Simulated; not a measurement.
**NMR crystallography of MoS2 with arsenic replacing S: given against relaxed positions**

Start: a supercell of MoS2 (space group P6_3/mmc) built from a COD entry, with all atoms left at the host's positions.

```
CELL_PARAMETERS angstrom
9.50700 0.00000 0.00000
-3.16900 5.48887 0.00000
0.00000 0.00000 12.32400
ATOMIC_POSITIONS crystal
Mo 0.11111 0.33333 0.25000
Mo 0.11111 0.83333 0.25000
Mo 0.44444 0.33333 0.25000
Mo 0.44444 0.83333 0.25000
Mo 0.77778 0.33333 0.25000
Mo 0.77778 0.83333 0.25000
Mo 0.22222 0.16667 0.75000
Mo 0.22222 0.66667 0.75000
Mo 0.55556 0.16667 0.75000
Mo 0.55556 0.66667 0.75000
Mo 0.88889 0.16667 0.75000
Mo 0.88889 0.66667 0.75000
As 0.11111 0.33333 0.62300
S 0.11111 0.83333 0.62300
S 0.44444 0.33333 0.62300
S 0.44444 0.83333 0.62300
S 0.77778 0.33333 0.62300
S 0.77778 0.83333 0.62300
S 0.22222 0.16667 0.12300
S 0.22222 0.66667 0.12300
S 0.55556 0.16667 0.12300
S 0.55556 0.66667 0.12300
S 0.88889 0.16667 0.12300
S 0.88889 0.66667 0.12300
S 0.11111 0.33333 0.87700
S 0.11111 0.83333 0.87700
S 0.44444 0.33333 0.87700
S 0.44444 0.83333 0.87700
S 0.77778 0.33333 0.87700
S 0.77778 0.83333 0.87700
S 0.22222 0.16667 0.37700
S 0.22222 0.66667 0.37700
S 0.55556 0.16667 0.37700
S 0.55556 0.66667 0.37700
S 0.88889 0.16667 0.37700
S 0.88889 0.66667 0.37700
```

Atoms are numbered from 1 in the order listed; like atoms form one site, named after its first atom.

Level of theory: DFT, PBE, plane waves and PAW, scalar-relativistic, 420 eV cutoff, Γ-centred 3×4×2 k-points, Fermi–Dirac smearing 0.01 eV, cell charge -1.

The largest force at the start is 3.4 eV/Å. Relaxing the ions at fixed cell moves them by 0.183 Å at most (atom 13, As) and 0.033 Å rms.

| site | atom | moved (Å) | first shell before | first shell after | V_zz before (10²¹ V/m²) | η before |
| --- | --- | --- | --- | --- | --- | --- |
| Mo7 | 7 | 0.023 | 5 S at 2.41 Å, 1 As at 2.41 Å | 5 S at 2.39–2.41 Å, 1 As at 2.55 Å | -9.31 | 0.09 |
| Mo9 | 9 | 0.023 | 6 S at 2.41 Å | 6 S at 2.40–2.41 Å | -7.01 | 0.25 |
| Mo11 | 11 | 0.021 | 5 S at 2.41 Å, 1 As at 2.41 Å | 5 S at 2.39–2.41 Å, 1 As at 2.55 Å | -9.13 | 0.14 |
| As | 13 | 0.183 | 3 Mo at 2.41 Å | 3 Mo at 2.55 Å | -14.06 | 0.01 |
| S14 | 14 | 0.016 | 3 Mo at 2.41 Å | 3 Mo at 2.41 Å | -5.24 | 0.10 |
| S17 | 17 | 0.016 | 3 Mo at 2.41 Å | 3 Mo at 2.40–2.41 Å | -5.19 | 0.12 |
| S18 | 18 | 0.016 | 3 Mo at 2.41 Å | 3 Mo at 2.40–2.41 Å | -5.18 | 0.15 |
| S25 | 25 | 0.016 | 3 Mo at 2.41 Å | 3 Mo at 2.39 Å | -4.86 | 0.01 |
| S26 | 26 | 0.022 | 3 Mo at 2.41 Å | 3 Mo at 2.40–2.41 Å | -4.50 | 0.07 |
| S31 | 31 | 0.003 | 3 Mo at 2.41 Å | 3 Mo at 2.41 Å | -5.09 | 0.02 |

(1) What are V_zz and η after the relaxation?

Results:

(1) 

```csv
site,atom,V_zz after,η after,change of V_zz
Mo7,7,-7.80,0.06,+1.51
Mo9,9,-7.10,0.22,-0.09
Mo11,11,-7.66,0.12,+1.47
As,13,-12.51,0.02,+1.55
S14,14,-5.35,0.23,-0.11
S17,17,-5.23,0.16,-0.04
S18,18,-5.25,0.16,-0.07
S25,25,-5.21,0.02,-0.35
S26,26,-4.49,0.11,+0.01
S31,31,-4.96,0.03,+0.13
```

The largest change of V_zz is on As, from -14.06 to -12.51. The whole tensor moves most on Mo7, by 2.54 along its most changed direction. In per cent, |V_zz| changes by -16 to +1 on Mo, -11 on As, -3 to +7 on S (all sites that start above 0.5). The table leaves out 24 of the 34 sites, with |V_zz| up to 7.92; their tensors move by 0.28 at most along any direction. The statements above cover all sites. The host's own positions weren't relaxed first, so part of the change far from the defect can be the host's relaxation.

The defect repeats with the cell of 36 atoms, so it feels its images: sites between two images don't show the values beside a lone defect, and zeros or small values of η there can come from the images' arrangement. Mo and S carry a gradient in the pure host already, so the values there aren't the defect's effect alone. A uniform background compensates the cell's charge. Without spin–orbit coupling (the program notes it for Mo) the gradients can shift by some per cent, and by up to a factor of two, as the program warns.
Before: The neighbours have not yet relaxed around the defect (largest force 3.4 eV/Å), so the values at and beside it are those of a strained start, not of the defect in a real crystal.

Of two timed runs behind this (inputs of 36 atoms), the shorter took 47 s of wall time and the longer 2.2 min, on 4 threads of Intel Xeon 6975P-C (Granite Rapids). Launch command: `dft run input.yaml --threads 4 --pin off --max-ram 8192MiB --backend cpu --events-out ev --progress --plain --runs-dir out`. The machines were shared with other jobs. The program was a development build.
